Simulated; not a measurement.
## Ti4SO7 — Ti-47 nuclear quadrupole resonance

Cell: a structure deposited in the COD, relaxed with PBE at fixed cell and then changed (atom 10 (O) replaced by S, ions relaxed).

```xyz
12
Lattice="4.5150 0.0000 0.0000 0.0000 5.4970 0.0000 0.0000 0.0000 4.9390" Properties=species:S:1:pos:R:3 pbc="T T T"
Ti    0.0659    1.0530    1.2354
Ti    2.4059    1.6519    3.8558
Ti    0.2011    4.4345    3.6100
Ti    2.1830    3.4753    1.4378
O     1.2472    2.0770    2.2468
O     0.9036    0.6785    4.4563
O     3.4760    0.6922    2.7004
O     3.3806    2.3034    0.4356
O     3.3408    3.3555    2.8958
S     3.1435    5.1023    0.1676
O     1.0396    4.8798    1.9860
O     1.1878    3.2786    4.6066
```

Sites (sets of like atoms) are named by element and the number of their first atom in this list.

Level of theory: DFT, PBE, plane waves and PAW (field gradients read without the response of the frozen cores, which leaves them typically 4 to 6 % off), scalar-relativistic, 420 eV cutoff, Γ-centred 5×4×4 k-points, Fermi–Dirac smearing 0.02 eV.

Ti-47: I = 5/2, Q = 302.0 mb (year-2017 value). Static lattice, zero field.

(1) Predict the zero-field Ti-47 lines of each site.

(2) And for ⁴⁹Ti (I = 7/2, Q = 247.0 mb) on Ti2?

## Answers

(1) For I = 5/2 and η = 0 the lines are 3|C_Q|/20 and twice that; η pulls their ratio below 2. At large η the states mix, and weaker lines appear at sums of the main ones; lines under 5 % of the strongest are left out.

```
site  atoms  V_zz (10²¹ V/m²)  C_Q (MHz)     η  line frequencies (MHz)
 Ti1      1              4.90       35.8  0.80        8.27, 9.78, 18.1
 Ti2      2              4.95       36.1  0.28              5.86, 10.7
 Ti3      3              3.81       27.8  0.68              5.91, 7.75
 Ti4      4              2.96       21.6  0.87        5.23, 5.83, 11.1
```

(2) C_Q scales with Q to 29.6 MHz, with lines at 2.63, 4.07, 6.28 MHz.

The substituted crystal keeps its parent's cell, where the PBE pressure is 22 GPa (principal stresses up to 31 GPa in size), so with PBE the cell would grow if it were relaxed.

The relaxation (10 steps) took 3.8 min of wall time (3.8 min of CPU time) and 0.62 GiB at its peak, on 1 thread of Intel Xeon Platinum 8259CL CPU @ 2.50GHz (Skylake/Cascade Lake) (x86_64; 16 cores open to the job, memory cap 3.0 GiB, no GPU), a shared host with a load of 0.3 a core.
